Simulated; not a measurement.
## Stress against strain in Rb

```yaml
crystal:
  lattice:
    - [-2.80600, 2.80600, 2.80600]
    - [2.80600, -2.80600, 2.80600]
    - [2.80600, 2.80600, -2.80600]
  atoms:
    - { symbol: Rb, position: [0.00000, 0.00000, 0.00000] }
```

The cell is a measured one (Crystallography Open Database entry 9012874); the temperature and pressure of the measurement aren't taken into account, and nothing was relaxed.

Theory: DFT, PBEsol, all-electron LAPW, scalar-relativistic.

Numerical set-up: a Γ-centred 8×8×8 k mesh, Fermi–Dirac smearing of 0.05 eV, basis error target 1 meV/atom, no spin polarisation.

The strain is applied along the Cartesian axes of the cell as listed (the other components stay zero). Fractional coordinates are held (clamped ions).

σ is the change of stress from the unstrained cell, whose pressure is -0.06 GPa (positive in compression); in σ tension is positive, so slopes are stress–strain coefficients at that pressure. In a metal the k mesh adds noise.

Only quantities that a quadratic follows smoothly over the whole series are listed; rougher ones are left out.

```tsv
εxx = εyy	σzz (GPa)	σxx (GPa)
-0.0200	-0.13	-0.11
0.0000	0.00	0.00
0.0100	0.05	0.05
0.0200	0.10	0.10
```

(1) Fit the series and read off the stiffness at zero strain.

(2) One run, at εxx = εyy = -0.0100, is withheld. Predict its row.

Results:

(1) Least-squares fits y = p0 + p1 x + p2 x² to the rows give σzz (GPa): p1 = 5.72, p2 = -34; σxx (GPa): p1 = 5.24, p2 = -11. So 2 C12 = 6 GPa and C11 + C12 = 5 GPa.

(2) The fits give -0.06, -0.05; the run gave -0.06, -0.05.

Time and hardware: 5 timed runs behind this took 2.2 to 2.9 s of wall time each (median 2.4 s), on one thread of Arm Neoverse V1 or Intel Xeon Platinum 8488C (Sapphire Rapids). Launch command: `dft run input.yaml --threads 1 --pin off --max-ram 3072MiB --backend cpu --events-out ev --progress --plain --runs-dir out`. The hosts were shared, so the times are rough. The program was a development build.
